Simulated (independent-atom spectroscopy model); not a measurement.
k-ratios are calculated against notional pure-element standards by Monte Carlo with 8000 tracks; absorption is included, secondary fluorescence is not, and H to Be give no line.

Q: At 10 keV and take-off angle 40° a compound of density 3.281 g/cm³ gives the k-ratios Cs Lα 0.366, Mn Kα 0.0461, Sb Lα 0.171, Cl Kα 0.374. It holds only these elements. What is its simplest formula?

A: The composition follows by iterating the matrix correction: Cs₄MnSb₂Cl₁₂, with mass fractions Cs 42.3 %, Mn 4.4 %, Sb 19.4 %, Cl 33.9 %. The matrix corrections, mass fraction over k-ratio, are Cs 1.16, Mn 0.95, Sb 1.13, Cl 0.91; the escaping fractions of the generated X-rays are Cs 0.95, Mn 0.96, Sb 0.93, Cl 0.91.

Run: 0.46 s of CPU time on 1 thread of Intel(R) Xeon(R) Processor @ 2.60GHz (shared host), peak memory 0.87 GiB. The time includes the standards where they had not yet been cached.
